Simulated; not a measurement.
Monolayer B (β12 borophene-type, Pmmm in the vacuum cell, 5 atoms) under equal strain ε along x and y, atoms relaxed, plane-wave PAW r²SCAN+D4. Strained cells keep size and symmetry, so buckling is not allowed; words on stability below refer to the unstrained layer.

| ε (%) | tension xx (N/m) |
|---|---|
| -4 | -12.41 |
| -2 | -5.61 |
| 0 | 0.01 |
| 2 | ? |
| 4 | 8.70 |

Fit the shown tensions and predict the withheld one.

A parabola gives σ = 0.06 + 263.4ε + (-1194)ε² N/m, whose slope estimates C11 + C12. At ε = 0.02 that is 4.85 N/m. The run itself gave 4.69 N/m.

The layer was typed in or built on a layer type; whether it exists free-standing was not checked. It is flat by the symmetry kept. The r²SCAN+D4 relaxation kept the symmetry of its start; its stability against distortions is not shown here.

Potentials: the later of the program's two PAW sets.
